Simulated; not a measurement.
An unnamed-code run. Input:

Unnamed-code input:
```yaml
crystal:
  lattice:
    - [2.1206678333, 1.2243681444, 0.8646122145]
    - [-2.1206678333, 1.2243681444, 0.8646122145]
    - [0.0, -2.4487362888, 0.8646122145]
  atoms:
    - { symbol: V, position: [0.0, 0.0, 0.0] }
kpoints:
  mp_grid: { grid: [19, 19, 19] }
basis: { xc_grid: 2 }
hamiltonian:
  xc: pbe
  pseudopotentials: { kind: paw }
scf:
  occupations: { method: gaussian, width: 0.1 }
relax:
  f_tol: 0.01
  max_steps: 60
  cell: { stress_tol: 0.015 }
output: { eigenvalues: true }
```

Output (shortened):

```
Relaxation: its limit of steps is 60 (relax.max_steps)
Pseudopotentials: kind: paw
Pseudopotential: V, paw, valence charge 13
Functional definition: PBE
Crystal: 1 atoms, lattice volume = 13.470 Å³
Basis set: ecut = 420 eV, 249 PW (Γ), exchange–correlation on 36×36×36 points (8 copies of the dense FFT grid, shifted against one another)
Bands: 11, of which v1, the nominal top of the filled ones, is band 7 counted from 1 (6 counted from 0)
Symmetry: 12 space group operations
Space group: R-3m (ITA 166), of the structure as read, at distance tolerance 2.4e-5 Å
k-points: 670 of 6859
Initial wavefunctions: pseudopotential atomic-orbital guess
Eigensolver: davidson
Functional: x = pbe(κ = 0.804, μ = 0.2195149727645171), c = pbe(β = 0.06672455060314922)
SCF iter   1: F=—  HF=-2912.415545 eV  |F-HF|=—  |Δ(HF+E_count)|=         —  Δρ=4.77e-3  dr2=8.19e-4  ethr=1.77e-3  ⟨swp⟩=4.0  Hψ=37143  notcnv=0
all-band conjugate gradients solve this SCF's bands
preconditioner: auto → none
SCF iter   2: F=—  HF=-2912.415542 eV  |F-HF|=—  |Δ(HF+E_count)|=   3.29e-6  Δρ=2.40e-3  dr2=2.08e-4  ethr=6.30e-6  ⟨swp⟩=1.0  Hψ=12730  notcnv=0
SCF iter   3: F=—  HF=-2912.415608 eV  |F-HF|=—  |Δ(HF+E_count)|=   6.61e-5  Δρ=5.98e-4  dr2=3.93e-5  ethr=1.60e-6  ⟨swp⟩=1.5  Hψ=7731  notcnv=0
SCF iter   4: F=—  HF=-2912.415590 eV  |F-HF|=—  |Δ(HF+E_count)|=   1.75e-5  Δρ=3.13e-5  dr2=3.97e-8  ethr=3.02e-7  ⟨swp⟩=2.9  Hψ=11643  notcnv=0
iter 5 did not close the SCF: its close was put off for the readings that it lacked (scf_convergence_deferred on its scf_iter line)
SCF iter   5: F=-2912.415590 eV  HF=-2912.415590 eV  |F-HF|=2.07e-8  |Δ(HF+E_count)|=   3.94e-8  Δρ=1.72e-5  dr2=2.89e-8  ethr=3.05e-10  ⟨swp⟩=2.0  Hψ=11649  notcnv=0
SCF iter   6: F=-2912.415590 eV  HF=-2912.415590 eV  |F-HF|=3.73e-11  |Δ(HF+E_count)|=   7.04e-9  Δρ=1.24e-6  dr2=7.98e-11  ethr=2.22e-10  ⟨swp⟩=2.4  Hψ=23536  notcnv=0
SCF 1 converged in 6 iterations: F = -2912.415590 eV  dr2 = 7.98e-11
relax step   1: F+E_penalty+E_count = -2912.41559027 eV  Δ(F+E_penalty+E_count) = +0.000e0 eV  max|allowed force component| = 0.000e0 eV/Å  Δτ_max = 0.0000 Å  P = -0.251 GPa  Ω = 13.470 Å³  (6 SCF iters, dr2 threshold 1.00e-7 eV, accepted)
density extrapolation: transplant  |δρ|_rms = 3.560e-2 e/Å³  SAD shift = 2.239e-3 e/Å³
Crystal: 1 atoms, lattice volume = 13.450 Å³
Initial density: handed on by an earlier stage of this run
Initial wavefunctions: those handed on with the density
iter 1 solved again at ethr=7.86e-9 eV; its pass at ethr=3.10e-3 eV (dr2=1.02e-6 eV) is discarded
SCF iter   1: F=—  HF=-2912.415618 eV  |F-HF|=—  |Δ(HF+E_count)|=         —  Δρ=9.94e-5  dr2=1.19e-6  ethr=7.86e-9  ⟨swp⟩=2.3  Hψ=46684  notcnv=0
preconditioner: auto → none
SCF iter   2: F=—  HF=-2912.415617 eV  |F-HF|=—  |Δ(HF+E_count)|=   1.13e-6  Δρ=6.38e-5  dr2=2.92e-7  ethr=7.86e-9  ⟨swp⟩=2.0  Hψ=11743  notcnv=0
SCF iter   3: F=-2912.415617 eV  HF=-2912.415617 eV  |F-HF|=3.86e-8  |Δ(HF+E_count)|=   3.73e-8  Δρ=2.07e-5  dr2=1.67e-8  ethr=7.69e-10  ⟨swp⟩=4.8  Hψ=31229  notcnv=0
SCF 2 converged in 3 iterations: F = -2912.415617 eV  dr2 = 1.67e-8
relax step   2: F+E_penalty+E_count = -2912.41561663 eV  Δ(F+E_penalty+E_count) = -2.636e-5 eV  max|allowed force component| = 0.000e0 eV/Å  Δτ_max = 0.0000 Å  P = +0.019 GPa  Ω = 13.450 Å³  energy of the carried Pulay correction = +1.118e-5 eV  (3 SCF iters, dr2 threshold 1.00e-7 eV, accepted)
density extrapolation: transplant  |δρ|_rms = 3.563e-2 e/Å³  SAD shift = 2.231e-4 e/Å³
Crystal: 1 atoms, lattice volume = 13.451 Å³
iter 1 solved again at ethr=5.58e-10 eV; its pass at ethr=3.10e-3 eV (dr2=7.26e-8 eV) is discarded
SCF iter   1: F=—  HF=-2912.415618 eV  |F-HF|=—  |Δ(HF+E_count)|=         —  Δρ=4.01e-5  dr2=8.55e-8  ethr=5.58e-10  ⟨swp⟩=2.1  Hψ=44998  notcnv=0
preconditioner: auto → none
SCF iter   2: F=—  HF=-2912.415617 eV  |F-HF|=—  |Δ(HF+E_count)|=   9.99e-7  Δρ=1.60e-5  dr2=9.16e-9  ethr=5.58e-10  ⟨swp⟩=2.0  Hψ=10436  notcnv=0
SCF iter   3: F=-2912.415617 eV  HF=-2912.415617 eV  |F-HF|=5.44e-10  |Δ(HF+E_count)|=   1.08e-8  Δρ=5.72e-6  dr2=2.34e-9  ethr=6.40e-11  ⟨swp⟩=3.6  Hψ=19490  notcnv=0
SCF 3 converged in 3 iterations: F = -2912.415617 eV  dr2 = 2.34e-9
relax step   3: F+E_penalty+E_count = -2912.41561654 eV  Δ(F+E_penalty+E_count) = +9.354e-8 eV  max|allowed force component| = 0.000e0 eV/Å  Δτ_max = 0.0000 Å  P = +0.003 GPa  Ω = 13.451 Å³  energy of the carried Pulay correction = +1.056e-5 eV  (3 SCF iters, dr2 threshold 8.32e-9 eV, accepted)
density extrapolation: transplant  |δρ|_rms = 3.563e-2 e/Å³  SAD shift = 1.118e-3 e/Å³
Crystal: 1 atoms, lattice volume = 13.451 Å³
iter 1 solved again at ethr=1.05e-8 eV; its pass at ethr=3.10e-3 eV (dr2=1.36e-6 eV) is discarded
SCF iter   1: F=—  HF=-2912.415619 eV  |F-HF|=—  |Δ(HF+E_count)|=         —  Δρ=1.67e-4  dr2=1.73e-6  ethr=1.05e-8  ⟨swp⟩=2.4  Hψ=46073  notcnv=0
preconditioner: auto → none
SCF iter   2: F=—  HF=-2912.415618 eV  |F-HF|=—  |Δ(HF+E_count)|=   1.46e-6  Δρ=5.93e-5  dr2=1.30e-7  ethr=1.05e-8  ⟨swp⟩=1.3  Hψ=8283  notcnv=0
SCF iter   3: F=—  HF=-2912.415618 eV  |F-HF|=—  |Δ(HF+E_count)|=   7.20e-9  Δρ=1.74e-5  dr2=9.94e-9  ethr=1.00e-9  ⟨swp⟩=1.0  Hψ=7370  notcnv=0
SCF iter   4: F=—  HF=-2912.415618 eV  |F-HF|=—  |Δ(HF+E_count)|=   3.39e-9  Δρ=6.43e-6  dr2=4.33e-9  ethr=2.58e-11  ⟨swp⟩=4.0  Hψ=20467  notcnv=0
SCF iter   5: F=-2912.415618 eV  HF=-2912.415618 eV  |F-HF|=7.28e-12  |Δ(HF+E_count)|=   1.37e-9  Δρ=4.90e-7  dr2=2.35e-11  ethr=2.58e-11  ⟨swp⟩=3.5  Hψ=19436  notcnv=0
SCF 4 converged in 5 iterations: F = -2912.415618 eV  dr2 = 2.35e-11
relax step   4: F+E_penalty+E_count = -2912.41561776 eV  Δ(F+E_penalty+E_count) = -1.218e-6 eV  max|allowed force component| = 0.000e0 eV/Å  Δτ_max = 0.0000 Å  P = +0.000 GPa  Ω = 13.451 Å³  energy of the carried Pulay correction = +1.043e-5 eV  (5 SCF iters, dr2 threshold 3.35e-9 eV, accepted)
Crystal: 1 atoms, lattice volume = 13.451 Å³
Initial wavefunctions: pseudopotential atomic-orbital guess (no wavefunctions were taken with the density)
iter 1 solved again at ethr=2.68e-9 eV; its pass at ethr=3.10e-3 eV (dr2=3.48e-7 eV) is discarded
SCF iter   1: F=—  HF=-2912.415610 eV  |F-HF|=—  |Δ(HF+E_count)|=         —  Δρ=2.72e-6  dr2=1.46e-10  ethr=2.68e-9  ⟨swp⟩=2.7  Hψ=56681  notcnv=0
preconditioner: auto → none
SCF iter   2: F=—  HF=-2912.415609 eV  |F-HF|=—  |Δ(HF+E_count)|=   1.01e-6  Δρ=1.37e-6  dr2=3.46e-11  ethr=1.12e-12  ⟨swp⟩=2.0  Hψ=11796  notcnv=0
SCF iter   3: F=-2912.415609 eV  HF=-2912.415609 eV  |F-HF|=4.55e-13  |Δ(HF+E_count)|=  7.50e-11  Δρ=1.36e-7  dr2=5.02e-13  ethr=1.00e-12  ⟨swp⟩=2.9  Hψ=27920  notcnv=0
SCF 5 converged in 3 iterations: F = -2912.415609 eV  dr2 = 5.02e-13
relax step   5: F+E_penalty+E_count = -2912.41560910 eV  Δ(F+E_penalty+E_count) = +8.655e-6 eV  max|allowed force component| = 0.000e0 eV/Å  Δτ_max = 0.0000 Å  P =  0.000 GPa  Ω = 13.451 Å³  stress off target by 3.46e-3 GPa  SCF on the basis re-selected at this cell (its energy is not comparable with the rows above)  (3 SCF iters)
basis re-selected at this cell: Δ(F+E_penalty+E_count) = +8.655e-6 eV, ΔP =  0.000 GPa vs the last step
SCF converged after 3 iterations
Stability not checked (too_few_readings)
Free energy (F): -2912.415609 eV
Harris-Foulkes:  -2912.415609 eV  (|F-HF|=4.55e-13)
Internal energy: -2912.406967 eV  (E = F + TS)
E sigma→0 (E₀):  -2912.411288 eV
Entropy (-TS):   -0.008642 eV (-8.642 meV/atom)
Fermi energy:    16.556846 eV
--- Per-component energies (eV) ---
  E_band       = -144.031631
  E_kinetic    = 336.498223
  E_local      = -892.758171  (includes V_loc(G=0)·N_el)
  E_nonlocal   = -45.602133
  E_hartree    = 410.542336
  E_xc         = -130.541140
  E_vxc        = -165.502522  (∫ρ·V_xc dr)
  E_paw        = -1112.721519  (= ΣΔE_a)
  E_vpaw       = -197.751968  (= ΣTr[D̂ρ^β])
  E_aug_tail   = 0.000253  (compensation charges beyond the density's cutoff)
  E_ewald      = -1477.824817
  E_smearing   = -0.008642  (= −TS)
  E_closure    =  0.000000  (closes the sum)
  Σ components = -2912.415609   (vs F -2912.415609, Δ=0.00e0)
  [band-id]    e_kinetic+e_local+e_nonlocal+2·e_hartree+e_vxc+e_vpaw+e_augmentation_tail = -144.031647   (vs E_band -144.031631, Δ=-1.58e-5)
--- Forces (eV/Å), atoms counted from 1 ---
  atom   1  V      0.00000000     0.00000000     0.00000000
  max |Σ_I F_I| component: 0.0 eV/Å
--- Stress (GPa, compression-positive) ---
       -0.001806       0.000000       0.000000
        0.000000      -0.001806       0.000000
        0.000000       0.000000       0.003459
  P = ⅓ Tr σ = -0.0001 GPa (-0.001 kbar)
  The stress holds the Pulay correction. Without it, at fixed plane waves, as pw.x and ABINIT print it: P = -0.0899 GPa
  The stress includes an estimate of the error left by incomplete SCF convergence (largest component 0.0001 GPa).
--- Band table (eV; the first three rows and the last of 670) ---
  k-point 0: bands = ["-47.1327", "-20.4285", "-20.4285", "-20.4282", "9.9610", "16.9719", "16.9730", "16.9730", "18.9909", "18.9909", "37.1040"]
  k-point 1: bands = ["-47.1274", "-20.4540", "-20.4362", "-20.4286", "10.0734", "16.9249", "16.9631", "17.0527", "18.9345", "18.9940", "36.8925"]
  k-point 2: bands = ["-47.1121", "-20.5279", "-20.4589", "-20.4292", "10.4020", "16.7881", "16.9203", "17.2895", "18.7999", "19.0051", "36.2609"]
  k-point 669: bands = ["-46.7984", "-21.0478", "-21.0430", "-21.0428", "13.5854", "13.5877", "20.2075", "20.2081", "20.2720", "26.5265", "26.9250"]
  band table: 11 of 11 bands, residual norms ≤ 1.0e-3 eV
--- Relaxed structure (4 steps of the walk, 4 accepted, 1 SCFs on fresh bases) ---
  F+E_penalty+E_count = -2912.41560910 eV   max|allowed force component| = 0.000e0 eV/Å   (the final SCF, on the basis selected at the relaxed cell)
to start a new deck from the relaxed geometry:
  cell:  # Å, volume = 13.4511 Å³
    - [2.118822093720625, 1.223302506174529, 0.8649217162017829]
    - [-2.118822093720625, 1.223302506174529, 0.8649217162017829]
    - [2.9697421824611636e-19, -2.446605012349058, 0.864921716201783]
  atoms:
    - { symbol: V, position: [0.0, 0.0, 0.0] }
```

Cost: very roughly 40 core-seconds on shared cores.

The start is a bcc cell slightly strained along a threefold axis (R-3m). That symmetry was held in the PBE relaxation, which led to bcc (W type, Im-3m) within a small tolerance. The run is not spin-polarised.

Potentials: the later of the program's two PAW sets.

The unnamed code is a plane-wave DFT program.
